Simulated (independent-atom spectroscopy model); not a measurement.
Calculated for a thin film: kinematic factor at the mean atomic weight, Rutherford cross section in the laboratory frame with L'Ecuyer screening, area = atoms × cross section. Energy loss, isotope splitting and nuclear resonances are left out, resolution is ideal, and atoms about as light as the ion give no peak. Conditions: 0.2 MeV ¹H ions, scattering angle 120°.

**Question.** Which composition gives this spectrum?

```
energy (keV)  relative intensity
       190.0                91.6
       196.4               100.0
```

In this model the signal per atom, relative to the largest, is 0.183 for the peak at 190.0, 1.00 for the peak at 196.4.

A. Ho₃Ni
B. HoNi
C. HoNi₅
D. Ho₂Ni₇

**Answer.** C. Assignments: 190.0 Ni, 196.4 Ho. Intensity over signal per atom gives Ni 91.6/0.183 ≈ 500, Ho 100.0/1.00 ≈ 100, in the ratio 5 : 1.
